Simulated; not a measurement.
AlNi₃B (anti-perovskite, Pm-3m), a = 3.771 Å, b = 3.771 Å, c = 3.771 Å, α = 90.00°, β = 90.00°, γ = 90.00°.

Relaxed with r²SCAN.

Task: Tabulate the valence density and the electron localisation function along the shortest Ni–B contact (1.89 Å), r²SCAN in a plane-wave PAW code.

Result: 

```
distance from Ni (Å)  density (e/Å³)   ELF
--------------------  --------------  ----
0.19                           45.59  0.97
0.28                           30.06  0.91
0.38                           17.44  0.76
0.47                            9.29  0.54
0.57                            4.77  0.35
0.66                            2.53  0.25
0.75                            1.46  0.22
0.85                            0.97  0.23
0.94                            0.78  0.31
1.04                            0.73  0.44
1.13                            0.73  0.57
1.23                            0.75  0.61
1.32                            0.77  0.55
1.41                            0.77  0.40
1.51                            0.72  0.21
1.60                            0.62  0.07
1.70                            0.48  0.01
```

The density is the valence pseudo-density with augmentation charge, so density and ELF within about 1 Å of a nucleus are not all-electron values.

The start of the workflow was typed in or built on a structure type; neither database checked (COD, Materials Project) lists it. Whether it is the stable phase at ambient conditions was not checked. The r²SCAN relaxation kept the symmetry of its start; whether a distortion lowers the energy is not shown. The workflow began spin-polarised and lost its moments.

Potentials: the earlier of the program's two PAW sets. The files were generated under PBE; for other functionals the program regenerates the frozen cores, and for LDA and PBEsol the local potential too.
